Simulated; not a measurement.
Crystals of one structure type (rock salt), relaxed and computed with an electronic-structure code at the PBEsol level (PAW).

```
crystal  a (Å)  ΔH_f (eV/atom)  B₀ by P(V) fit (GPa)  highest Γ mode, no LO–TO term (cm⁻¹)
-------  -----  --------------  --------------------  ------------------------------------
TaN      4.375           -1.04                   357                                   411
TaAl     5.231            0.54                   130                                   381
ZrTa     5.575            1.18                   105                                   206
TaMo     5.277            1.06                   180                                   242
```

Typed or built starts, not in the databases checked: TaAl, rock salt; ZrTa, rock salt; TaMo, rock salt. Unstable at this level: TaAl, rock salt; ZrTa, rock salt; TaMo, rock salt. All cells were relaxed under the symmetry of their starts (and spin orders); stability against distortions was not tested throughout. Rows with no word on spin ran without spin polarisation. Spin–orbit coupling is left out wherever it is not named.

Potentials: the earlier of the program's two PAW sets. The files were generated under PBE; for other functionals the program regenerates the frozen cores, and for LDA and PBEsol the local potential too.

Formation energies count from the lowest solids of the elements computed at the same level, not from gases.
